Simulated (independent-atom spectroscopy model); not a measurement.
Model calculation of the refractive index n = 1 − δ + i β from Henke atomic scattering factors, independent atoms; the tables cover 30 eV to 30 keV.

The intended calculation: DyIn, density 8.482 g/cm³, photon energy 2984.3 eV.

Task: The run returned δ = 1.476e-01 and β = 2.983e-02. What was wrong with the input?

Result: The density was typed in kg/m³, 1000 times too large, and δ and β scale with it. The sound input gives δ = 1.476e-04 and β = 2.983e-05. The typed input was:

```yaml
formula: DyIn
density: 8482   # g/cm3
photon_energy: 2984.3   # eV
```
